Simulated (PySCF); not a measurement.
A molecule has these computed properties:

| Item | Value |
|---|---|
| dipole moment (B3LYP/def2-TZVP, PySCF; gas phase, geometry PBE-D3(BJ)/def2-SVP) | 2.10 D |
| orbital gap (PBE/def2-TZVP, PySCF; gas phase, geometry PBE-D3(BJ)/def2-SVP) | 4.85 eV |
| orbital gap (B3LYP/def2-TZVP, PySCF; gas phase, geometry PBE-D3(BJ)/def2-SVP) | 6.33 eV |
| highest occupied level (B3LYP/def2-TZVP, PySCF; gas phase, geometry PBE-D3(BJ)/def2-SVP) | -5.80 eV |
| highest occupied level (PBE/def2-TZVP, PySCF; gas phase, geometry PBE-D3(BJ)/def2-SVP) | -5.00 eV |
| mean static polarisability (B3LYP/def2-TZVP, PySCF; gas phase, geometry PBE-D3(BJ)/def2-SVP) | 65.0 bohr³ |
| mean static polarisability (PBE/def2-TZVP, PySCF; gas phase, geometry PBE-D3(BJ)/def2-SVP) | 66.0 bohr³ |
| dipole moment (PBE/def2-TZVP, PySCF; gas phase, geometry PBE-D3(BJ)/def2-SVP) | 2.11 D |

Problem. Identify it.
A. C5H7N (SMILES Cn1cccc1)
B. C5H7N (SMILES C=C1C=NCC1)
C. C3H8BNO (SMILES C[C@H]1COB1N)
D. CH7NOSi (SMILES C[Si@H](N)O)

Solution. A, C5H7N (SMILES Cn1cccc1). The others differ: C5H7N (SMILES C=C1C=NCC1) has orbital gap 3.91 eV (PBE/def2-TZVP, PySCF; gas phase, geometry PBE0-D3(BJ)/def2-SVP) and highest occupied level -6.01 eV (PBE/def2-TZVP, PySCF; gas phase, geometry PBE0-D3(BJ)/def2-SVP); C3H8BNO (SMILES C[C@H]1COB1N) has orbital gap 6.12 eV (PBE/def2-TZVP, PySCF; gas phase, geometry TPSSh-D3(BJ)/def2-SVP) and highest occupied level -6.05 eV (PBE/def2-TZVP, PySCF; gas phase, geometry TPSSh-D3(BJ)/def2-SVP); CH7NOSi (SMILES C[Si@H](N)O) has orbital gap 6.01 eV (PBE/def2-TZVP, PySCF; gas phase, geometry B3LYP-D3(BJ)/def2-SVP) and highest occupied level -6.01 eV (PBE/def2-TZVP, PySCF; gas phase, geometry B3LYP-D3(BJ)/def2-SVP).
